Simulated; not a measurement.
Input file for the program:

Input:
```yaml
crystal:
  lattice:
    - [4.174831134, 0.0, 0.0]
    - [0.0, 4.174831134, 0.0]
    - [0.0, 0.0, 4.174831134]
  atoms:
    - { symbol: Ba, position: [0.0, 0.0, 0.0] }
    - { symbol: Hf, position: [0.5, 0.5, 0.5] }
    - { symbol: O, position: [0.0, 0.5, 0.5] }
    - { symbol: O, position: [0.5, 0.5, 0.0] }
    - { symbol: O, position: [0.5, 0.0, 0.5] }
kpoints:
  mp_grid: { grid: [4, 4, 4] }
hamiltonian:
  xc: hse06
  pseudopotentials: { kind: paw }
magnetization: { noncollinear: true, spin_orbit: true }
scf:
  n_extra_bands: 12
  occupations: { method: gaussian, width: 0.02 }
output:
  eigenvalues: true
  eigenstates:
    e_range: [-9.0, 15.8]
    kpoints:
      - [0.5, 0.5, 0.5]  # VBM
      - [0.0, 0.0, 0.0]  # CBM
      - [0.0, 0.0, 0.0]  # GAMMA
      - [0.5, 0.5, 0.5]  # R
      - [0.5, 0.5, 0.0]  # M
      - [0.0, 0.5, 0.0]  # X
```

Output (shortened):

```
Pseudopotential: Ba, paw_fr, valence charge 10
Pseudopotential: Hf, paw_fr, valence charge 26
Pseudopotential: O, paw_fr, valence charge 6
Functional definition: HSE06
non-collinear run that drives no moment, with spin-orbit …
Crystal: 5 atoms, lattice volume = 72.764 Å³
Basis set: ecut = 420 eV, 1365 PW (Γ)
Bands: 66, of which v1, the nominal top of the filled ones, is band 54 counted from 1 (53 counted from 0)
Symmetry: 48 space group operations + 48 with time reversal
k-points: 10 of 64
Projection manifold: j_resolved (fully-relativistic pseudo-atomic orbitals)
SCF iter   1: F=—  HF=-23406.350484 eV  |F-HF|=—  |Δ(HF+E_count)|=         —  Δρ=7.85e-2  dr2=3.46e0  dr2_m=0.00e0 (ungated)  ethr=1.00e-1  |M|=0.00e0 ∫|m|=0.00e0 μB  |m|>n=0.0e0 m-floor=0.0e0 τ_xc=0.0e0  β_m=0.30  ⟨swp⟩=6.1  Hψ=2382  notcnv=0
preconditioner: auto → none
SCF iter   2: F=—  HF=-23405.735465 eV  |F-HF|=—  |Δ(HF+E_count)|=   6.15e-1  Δρ=3.14e-2  dr2=4.99e-1  dr2_m=0.00e0 (ungated)  ethr=6.41e-3  |M|=0.00e0 ∫|m|=0.00e0 μB  |m|>n=0.0e0 m-floor=0.0e0 τ_xc=0.0e0  β_m=0.32  ⟨swp⟩=5.6  Hψ=1848  notcnv=0  defer=6
SCF iter   3: F=—  HF=-23405.728691 eV  |F-HF|=—  |Δ(HF+E_count)|=   6.77e-3  Δρ=2.08e-2  dr2=1.72e-1  dr2_m=0.00e0 (ungated)  ethr=9.24e-4  |M|=0.00e0 ∫|m|=0.00e0 μB  |m|>n=0.0e0 m-floor=0.0e0 τ_xc=0.0e0  β_m=0.51  ⟨swp⟩=3.1  Hψ=1396  notcnv=0
iter 4 solved again at ethr=9.53e-6 eV; its pass at ethr=3.18e-4 eV (dr2=5.14e-3 eV) is discarded
SCF iter   4: F=—  HF=-23405.785568 eV  |F-HF|=—  |Δ(HF+E_count)|=   5.69e-2  Δρ=4.10e-3  dr2=5.18e-3  dr2_m=0.00e0 (ungated)  ethr=9.53e-6  |M|=0.00e0 ∫|m|=0.00e0 μB  |m|>n=0.0e0 m-floor=0.0e0 τ_xc=0.0e0  β_m=0.61  ⟨swp⟩=5.8  Hψ=3772  notcnv=0  defer=10
SCF iter   5: F=—  HF=-23405.790445 eV  |F-HF|=—  |Δ(HF+E_count)|=   4.88e-3  Δρ=7.93e-4  dr2=3.54e-4  dr2_m=0.00e0 (ungated)  ethr=9.53e-6  |M|=0.00e0 ∫|m|=0.00e0 μB  |m|>n=0.0e0 m-floor=0.0e0 τ_xc=0.0e0  β_m=0.52  ⟨swp⟩=4.4  Hψ=1832  notcnv=0  defer=4
SCF iter   6: F=-23405.789980 eV  HF=-23405.790024 eV  |F-HF|=4.43e-5  |Δ(HF+E_count)|=   4.22e-4  Δρ=3.46e-4  dr2=4.34e-5  dr2_m=0.00e0 (ungated)  ethr=6.56e-7  |M|=0.00e0 ∫|m|=0.00e0 μB  |m|>n=0.0e0 m-floor=0.0e0 τ_xc=0.0e0  ⟨swp⟩=4.4  Hψ=1932  notcnv=0  defer=4
SCF 1 stopped early in 6 iterations: F = -23405.789980 eV  dr2 = 4.34e-5
Crystal: 5 atoms, lattice volume = 72.764 Å³
Projection manifold: j_resolved (fully-relativistic pseudo-atomic orbitals)
Exchange kernel: α = 0.2500, screened, ω = 0.2079 Å⁻¹, Wigner–Seitz truncation, v(0) = 1038.2434 eV·Å³, q-mesh 4×4×4, nearest image of the exchange supercell L …
Frozen-core exchange: fock
SCF iter   1: F=—  HF=-23387.637913 eV  |F-HF|=—  |Δ(HF+E_count)|=         —  Δρ=9.17e-3  dr2=7.74e-2  dr2_m=0.00e0 (ungated)  ethr=8.04e-7  |M|=0.00e0 ∫|m|=0.00e0 μB  |m|>n=0.0e0 m-floor=0.0e0 τ_xc=0.0e0  β_m=0.30  ⟨swp⟩=9.6  Hψ=3810  notcnv=0
preconditioner: auto → none
SCF iter   2: F=—  HF=-23387.580612 eV  |F-HF|=—  |Δ(HF+E_count)|=   5.73e-2  Δρ=5.57e-3  dr2=2.17e-2  dr2_m=0.00e0 (ungated)  ethr=8.04e-7  |M|=0.00e0 ∫|m|=0.00e0 μB  |m|>n=0.0e0 m-floor=0.0e0 τ_xc=0.0e0  β_m=0.40  ⟨swp⟩=5.7  Hψ=2742  notcnv=0
SCF iter   3: F=—  HF=-23387.569466 eV  |F-HF|=—  |Δ(HF+E_count)|=   1.11e-2  Δρ=2.41e-3  dr2=4.14e-3  dr2_m=0.00e0 (ungated)  ethr=8.04e-7  |M|=0.00e0 ∫|m|=0.00e0 μB  |m|>n=0.0e0 m-floor=0.0e0 τ_xc=0.0e0  β_m=0.51  ⟨swp⟩=5.1  Hψ=2386  notcnv=0
SCF iter   4: F=—  HF=-23387.592282 eV  |F-HF|=—  |Δ(HF+E_count)|=   2.28e-2  Δρ=1.28e-3  dr2=1.61e-3  dr2_m=0.00e0 (ungated)  ethr=8.04e-7  |M|=0.00e0 ∫|m|=0.00e0 μB  |m|>n=0.0e0 m-floor=0.0e0 τ_xc=0.0e0  β_m=0.51  ⟨swp⟩=5.0  Hψ=2484  notcnv=0
SCF iter   5: F=—  HF=-23387.591564 eV  |F-HF|=—  |Δ(HF+E_count)|=   7.18e-4  Δρ=1.66e-4  dr2=4.60e-5  dr2_m=0.00e0 (ungated)  ethr=8.04e-7  |M|=0.00e0 ∫|m|=0.00e0 μB  |m|>n=0.0e0 m-floor=0.0e0 τ_xc=0.0e0  β_m=0.76  ⟨swp⟩=3.9  Hψ=1678  notcnv=0
SCF iter   6: F=-23387.591829 eV  HF=-23387.591842 eV  |F-HF|=1.30e-5  |Δ(HF+E_count)|=   2.78e-4  Δρ=1.30e-4  dr2=1.44e-5  dr2_m=0.00e0 (ungated)  ethr=2.39e-8  |M|=0.00e0 ∫|m|=0.00e0 μB  |m|>n=0.0e0 m-floor=0.0e0 τ_xc=0.0e0  ⟨swp⟩=4.9  Hψ=2282  notcnv=0
SCF 2 stopped early in 6 iterations: F = -23387.591829 eV  dr2 = 1.44e-5
hybrid outer 1: dexx = +2.501e-2 eV, tail = 1.08e-3 eV
Crystal: 5 atoms, lattice volume = 72.764 Å³
Projection manifold: j_resolved (fully-relativistic pseudo-atomic orbitals)
Exchange kernel: α = 0.2500, screened, ω = 0.2079 Å⁻¹, Wigner–Seitz truncation, v(0) = 1038.2434 eV·Å³, q-mesh 4×4×4, nearest image of the exchange supercell L …
Frozen-core exchange: fock
SCF iter   1: F=—  HF=-23387.591153 eV  |F-HF|=—  |Δ(HF+E_count)|=         —  Δρ=7.72e-5  dr2=1.78e-6  dr2_m=0.00e0 (ungated)  ethr=1.00e-5  |M|=0.00e0 ∫|m|=0.00e0 μB  |m|>n=0.0e0 m-floor=0.0e0 τ_xc=0.0e0  β_m=0.30  ⟨swp⟩=2.6  Hψ=1338  notcnv=0
preconditioner: auto → none
SCF iter   2: F=—  HF=-23387.591162 eV  |F-HF|=—  |Δ(HF+E_count)|=   9.39e-6  Δρ=6.88e-5  dr2=1.98e-6  dr2_m=0.00e0 (ungated)  ethr=2.62e-9  |M|=0.00e0 ∫|m|=0.00e0 μB  |m|>n=0.0e0 m-floor=0.0e0 τ_xc=0.0e0  β_m=0.30  ⟨swp⟩=5.3  Hψ=2556  notcnv=0
SCF iter   3: F=—  HF=-23387.591162 eV  |F-HF|=—  |Δ(HF+E_count)|=   4.64e-7  Δρ=3.40e-5  dr2=2.43e-7  dr2_m=0.00e0 (ungated)  ethr=2.62e-9  |M|=0.00e0 ∫|m|=0.00e0 μB  |m|>n=0.0e0 m-floor=0.0e0 τ_xc=0.0e0  β_m=0.57  ⟨swp⟩=3.9  Hψ=1488  notcnv=0
iter 4 solved again at ethr=7.48e-12 eV; its pass at ethr=3.45e-10 eV (dr2=4.04e-9 eV) is discarded
SCF iter   4: F=-23387.591162 eV  HF=-23387.591162 eV  |F-HF|=1.46e-9  |Δ(HF+E_count)|=   3.04e-8  Δρ=4.21e-6  dr2=4.37e-8  dr2_m=0.00e0 (ungated)  ethr=7.48e-12  |M|=0.00e0 ∫|m|=0.00e0 μB  |m|>n=0.0e0 m-floor=0.0e0 τ_xc=0.0e0  ⟨swp⟩=5.0  Hψ=3502  notcnv=0
SCF 3 converged in 4 iterations: F = -23387.591162 eV  dr2 = 4.37e-8
hybrid outer 2: dexx = +3.256e-6 eV, tail = 2.42e-7 eV, Δε = 6.47e-3 eV (about 2.99e-4 eV left of the loop's levels)
NSCF: frozen V_eff on 6 k-points
hybrid SCF converged: 2 outer / 10 inner (+6 warm-up), last move |dexx| = 3.26e-6 eV, tail = 2.42e-7 eV
Stability not checked (fock_operator)
Magnetization: |M| = 0.0000 μB,  M = (+0.0000, +0.0000, +0.0000) μB
Absolute magnetization: 0.0000 μB (∫|m|)
  site 0: m = (+0.0000, +0.0000, +0.0000) μB, |m| = 0.0000 μB  (R = 1.22 Å)
  site 1: m = (+0.0000, +0.0000, +0.0000) μB, |m| = 0.0000 μB  (R = 0.86 Å)
  site 2: m = (+0.0000, +0.0000, +0.0000) μB, |m| = 0.0000 μB  (R = 0.86 Å)
  site 3: m = (+0.0000, +0.0000, +0.0000) μB, |m| = 0.0000 μB  (R = 0.86 Å)
  site 4: m = (+0.0000, +0.0000, +0.0000) μB, |m| = 0.0000 μB  (R = 0.86 Å)
Free energy (F): -23387.591162 eV
Frozen-core exchange: fock
Harris-Foulkes:  -23387.591162 eV  (|F-HF|=1.46e-9)
Internal energy: -23387.591162 eV  (E = F + TS)
E sigma→0 (E₀):  -23387.591162 eV
Fermi energy:    13.067169 eV
--- Per-component energies (eV) ---
  E_band       = -167.752372
  E_kinetic    = 1117.571131
  E_local      = -7997.260365  (includes V_loc(G=0)·N_el)
  E_nonlocal   = -1062.153738
  E_hartree    = 3642.139300
  E_xc         = -550.962243
  E_vxc        = -545.909040  (∫ρ·V_xc dr)
  E_exx        = -192.913187  (= α·E_x^exact, valence–valence)
  E_paw        = -12566.799472  (= ΣΔE_a)
  E_vpaw       = 1421.535270  (= ΣTr[D̂ρ^β])
  E_aug_tail   = 0.007392  (compensation charges beyond the density's cutoff)
  E_ewald      = -5778.203924
  E_core_change = 0.983944  (= ΣΔE_core)
  E_smearing   =  0.000000  (= −TS)
  E_closure    = 0.000000  (closes the sum)
  Σ components = -23387.591162   (vs F -23387.591162, Δ=0.00e0)
  [band-id]    e_kinetic+e_local+e_nonlocal+2·e_hartree+e_vxc+2·e_exx+e_vpaw+e_augmentation_tail = -167.757124   (vs E_band -167.752372, Δ=-4.75e-3)
--- Band table (eV; the first three rows and the last of 10) ---
  k-point 0: bands = ["-51.9104", "-51.9104", "-25.0246", "-25.0246", "-17.2795", "-17.2795", "-17.2795", "-17.2795", "-15.9374", "-15.9374", "-7.7008", "-7.7008", "-7.1715", "-7.1715", "-7.1715", "-7.1715", "-2.7142", "-2.7142", "-2.7142", "-2.7142", …
  k-point 1: bands = ["-51.9100", "-51.9100", "-25.0326", "-25.0326", "-17.3801", "-17.3801", "-17.2747", "-17.2747", "-15.8827", "-15.8827", "-7.7101", "-7.7101", "-7.1597", "-7.1597", "-6.8300", "-6.8300", "-2.7136", "-2.7136", "-2.6931", "-2.6931", …
  k-point 2: bands = ["-51.9097", "-51.9097", "-25.0407", "-25.0407", "-17.4733", "-17.4733", "-17.2699", "-17.2699", "-15.8313", "-15.8313", "-7.8087", "-7.8087", "-7.1478", "-7.1478", "-6.3586", "-6.3586", "-2.7131", "-2.7131", "-2.6922", "-2.6922", …
  k-point 9: bands = ["-51.9082", "-51.9082", "-25.0708", "-25.0708", "-17.5185", "-17.5185", "-17.5185", "-17.5185", "-15.7707", "-15.7707", "-6.7471", "-6.7471", "-6.2064", "-6.2064", "-6.2064", "-6.2064", "-2.6882", "-2.6882", "-2.6247", "-2.6247", …
```

Cost: about 13 core-minutes (a rough figure) on shared cores.

The points marked VBM and CBM come from a semilocal run.

Space group Pm-3m (cubic perovskite). Symmetry was held in the HSE06 relaxation. No spin polarisation was allowed.

Potentials: the later of the program's two PAW sets.

The program is a plane-wave DFT code.
